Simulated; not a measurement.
Consider the following.

Ge2BN:
```
Ge2BN
1.0
    1.67432     0.96667     5.50356
   -1.67432     0.96667     5.50356
    0.00000    -1.93334     5.50356
B N Ge
1 1 2
Direct
  0.98606   0.98606   0.98606
  0.89104   0.89104   0.89104
  0.51087   0.51087   0.51087
  0.36199   0.36199   0.36199
```

This is the PBE+D3(BJ)-relaxed structure.

All from the unnamed program at the PBE+D3(BJ) level (PAW), unless another level is named. Estimate the electronic character.

metallic (no gap).

What about the density of states at the Fermi level?

0.23 states/eV per atom (mean over ±0.08 eV).

Give the formation energy from the elements (no fitted shifts).

0.25 eV/atom.

Space group R3m. The start of the workflow was typed in or built on a structure type; neither database checked (COD, Materials Project) lists it. Whether it is the stable phase at ambient conditions was not checked. Symmetry was held in the PBE+D3(BJ) relaxation; whether a distortion lowers the energy is not shown. Its formation energy is positive at this level, so the cell may be metastable or incomplete. The references are the lowest solids computed at this level, not always the standard phases (solids in place of the gases). Spin–orbit coupling is left out wherever it is not named.

Potentials: the earlier of the program's two PAW sets.
